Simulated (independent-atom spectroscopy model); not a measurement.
## X-ray reflectivity of Pd / CeO₂ / AlN / IrO₂ / SrTiO₃

Model calculation of the specular X-ray reflectivity by Parratt recursion with Névot-Croce roughness and Henke factors; no beam divergence or background; θ is the grazing angle of incidence, not 2θ. Photon energy 17479.3 eV; layers from the top.

```
 layer  density (g/cm³)  thickness (nm)  roughness of its top (nm)
    Pd            11.12            34.2                       0.68
  CeO₂             6.14            1.91                       0.61
   AlN             3.19            24.7                       0.22
  IrO₂             10.5            20.6                       0.55
SrTiO₃             5.12       substrate                        0.2
```

(θ (°), log₁₀ R): (0.060, -0.01), (0.070, -0.01), (0.080, -0.01), (0.090, -0.01), (0.100, -0.01), (0.110, -0.01), (0.120, -0.01), (0.130, -0.02), (0.140, -0.02), (0.150, -0.02), (0.160, -0.03), (0.170, -0.03), (0.180, -0.04), (0.190, -0.05), (0.200, -0.09), (0.210, -0.38), (0.220, -0.46), (0.230, -0.73), (0.240, -0.90), (0.250, -0.88), (0.260, -1.32), (0.270, -1.73), (0.280, -1.61), (0.290, -1.21), (0.300, -1.32), (0.310, -2.50), (0.320, -1.45), (0.330, -2.16), (0.340, -1.76), (0.350, -2.10), (0.360, -2.86), (0.370, -2.20), (0.380, -1.70), (0.390, -2.39), (0.400, -2.44), (0.410, -2.34), (0.420, -3.12), (0.430, -2.26), (0.440, -2.48), (0.450, -2.83), (0.460, -3.38), (0.470, -2.37), (0.480, -3.02), (0.490, -2.81), (0.500, -2.53), (0.510, -4.15), (0.520, -3.11), (0.530, -3.13), (0.540, -3.02), (0.550, -4.17), (0.560, -2.99), (0.570, -2.99), (0.580, -4.00), (0.590, -2.95), (0.600, -3.50), (0.610, -3.81), (0.620, -3.60), (0.630, -3.72), (0.640, -3.83), (0.650, -3.92)

The reflectivity stays below one half from 0.21° on. Away from its ends the grid shows 14 minima deeper than 0.02 in log₁₀ R, and log₁₀ R is -3.9 at 0.65°. Above the critical angle this step would barely resolve the fastest fringes.
